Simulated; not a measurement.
## A decomposition energy, worked out: Sn2F

All numbers below come from DFT PBE, scalar-relativistic, plane waves, PAW. Settings: cutoff 420 eV, Γ-centred meshes spaced at most about 0.3 Å⁻¹, and about 0.25 Å⁻¹ or finer for metals (2π included), Gaussian smearing. No spin polarisation.

Formation energies are uncorrected and refer to the elements' standard structures at the same level (F₂ as a molecule). The references include grey tin.

These are static total energies at zero pressure. In Sn2F P-3m1 an odd number of electrons in the primitive cell allows no gap without spin; a larger cell or a magnetic state could open one.

A trial structure of Sn2F (reached from: random cell; relaxed: space group P-3m1 (No. 164), a = 4.737 Å, c = 3.296 Å) has a formation energy of -0.787 eV/atom. At its composition the lowest mixture among the elements and 4 reference phases computed alike (others may be missing) consists of these:

```tsv
phase	source	ΔE_f (eV/atom)
Sn (solid)	element	0.000
SnF2 (P2_12_12_1)	COD	-2.266
```

**Question.** Write the balanced decomposition and find its energy per atom, per formula unit and per mole of formula units.

**Answer.** Balancing Sn and F gives 2 Sn2F → 3 Sn + SnF2. The left side holds 6 atoms, and the products take 3/6 (Sn) and 3/6 (SnF2) of them. The mixture therefore lies at 3/6 × (0.000) + 3/6 × (-2.266) = -1.133 eV/atom. The reaction energy is -1.133 − (-0.787) = -0.346 eV/atom. Times 3 atoms that is -1.038 eV per Sn2F, and times 96.485 it is -100 kJ per mole of Sn2F. Decomposition is downhill, so the trial structure is unstable against this mixture.
